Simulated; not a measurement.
# CsCl-type CmRh

Method: PBEsol, scalar-relativistic; collinear spin; PAW, 420 eV, Γ-centred 10×10×10 mesh, 0.05 eV Gaussian smearing; PAW files: the program's generated set soft_2.

```
Cm Rh
1.0
     3.41083    0.00000    0.00000
     0.00000    3.41083    0.00000
     0.00000    0.00000    3.41083
Cm Rh
1 1
Direct
  0.00000 0.00000 0.00000
  0.50000 0.50000 0.50000
```

The start was a prototype's sites filled with these elements, not a measured cell.

Magnetic state: ferromagnetic, site spin moments Cm 6.61; Rh -0.08 μB.

Q: Which orbitals carry the states at the Fermi level, and how many states are there?

A: Within 0.1 eV of it: Rh 4d 44 %, Cm 6d 30 %, Cm 5f 14 % (shares among the projected shells; no valence p shell of Rh is among them; no valence p shell of Cm is among them). The density of states at the Fermi level is about 1.1 states/eV per cell, averaged over 0.3 eV.

Density of states (tetrahedra, averaged over 0.4 eV; states/eV per cell of 2 atoms; energy in eV from the Fermi level; projections on Löwdin-orthogonalised atomic orbitals, summed over sites):

```csv
E,total,Cm 5f up,Cm 5f down,Rh 4d up,Rh 4d down,Cm 6d up
-6.45,0.0,0.0,0.0,0.0,0.0,0.0
-6.05,0.1,0.0,0.0,0.0,0.0,0.0
-5.65,0.1,0.0,0.0,0.0,0.0,0.0
-5.25,0.2,0.0,0.0,0.0,0.0,0.0
-4.85,0.2,0.0,0.0,0.0,0.0,0.0
-4.45,0.5,0.0,0.0,0.1,0.0,0.1
-4.05,2.4,0.3,0.0,0.9,0.2,0.5
-3.65,3.5,0.4,0.0,1.0,0.9,0.4
-3.25,3.5,0.4,0.1,0.6,1.5,0.3
-2.85,7.3,3.5,0.0,2.0,0.8,0.5
-2.45,9.4,5.8,0.0,0.8,1.9,0.2
-2.05,9.0,4.5,0.1,1.0,2.8,0.2
-1.65,4.3,1.3,0.1,1.2,1.2,0.2
-1.25,3.2,0.8,0.1,1.4,0.5,0.2
-0.85,2.2,0.4,0.1,1.0,0.3,0.2
-0.45,1.1,0.1,0.1,0.2,0.2,0.1
-0.05,1.1,0.0,0.1,0.3,0.2,0.2
0.35,1.1,0.0,0.3,0.2,0.1,0.2
0.75,2.3,0.0,1.1,0.2,0.1,0.4
1.15,6.1,0.0,4.4,0.3,0.1,0.5
1.55,9.2,0.0,7.6,0.2,0.4,0.6
1.95,3.7,0.0,2.2,0.2,0.2,0.6
2.35,2.2,0.0,0.4,0.2,0.1,0.7
2.75,1.8,0.0,0.2,0.1,0.1,0.5
3.15,2.0,0.0,0.1,0.1,0.1,0.7
3.55,1.0,0.0,0.0,0.0,0.0,0.4
3.95,1.5,0.0,0.1,0.0,0.1,0.5
```

Without a U the 5f levels of Cm lie too near the Fermi level, so their share of the states there, and what hangs on it, is overstated. Spin–orbit coupling, which matters for such heavy elements, is left out. The run wasn't fully tested for a lower electronic state. Site moments are of spin, integrated over atomic spheres. Only parallel moments were tried, so the real magnetic order may be another.

The run behind this (2 atoms in its input, 2 SCF iterations) took 2.5 s of wall time on 4 threads (processor not recorded). The program was a development build.
